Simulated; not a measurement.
Crystals of one structure type (rock salt), relaxed and computed with PBEsol (plane waves, PAW).

```csv
crystal,a (Å),ΔH_f (eV/atom),spin order and moments (μB),"highest Γ mode, no LO–TO term (cm⁻¹)",B₀ by P(V) fit (GPa)
BW,4.436,-0.17,not spin-polarised,596,321
AlPt,5.081,-0.56,not spin-polarised,223,148
CoW,4.820,0.85,moments vanished,168,256
MoW,5.180,1.36,not spin-polarised,187,219
MoPt,5.182,0.77,not spin-polarised,118,220
AgW,5.267,2.04,not spin-polarised,151,173
PtW,…,…,not spin-polarised,…,…
```

Question: Some entries are withheld; supply them.

Answer: 
- PtW, a (Å): 5.202
- PtW, ΔH_f (eV/atom): 0.92
- PtW, highest Γ mode, no LO–TO term (cm⁻¹): 97
- PtW, B₀ by P(V) fit (GPa): 243

Typed or built starts, not in the databases checked: BW, rock salt; AlPt, rock salt; CoW, rock salt; MoW, rock salt; MoPt, rock salt; AgW, rock salt; PtW, rock salt. Began spin-polarised and lost the moments: CoW, rock salt. Unstable at this level: CoW, rock salt; MoW, rock salt; AgW, rock salt. All cells were relaxed under the symmetry of their starts (and spin orders); stability against distortions was not tested throughout. Rows with no word on spin ran without spin polarisation. Scalar-relativistic: spin–orbit coupling is off unless named, which matters more the heavier the elements.

Potentials: the earlier of the program's two PAW sets. The files were generated under PBE; for other functionals the program regenerates the frozen cores, and for LDA and PBEsol the local potential too.

Formation energies count from the lowest solids of the elements computed at the same level, not from gases.
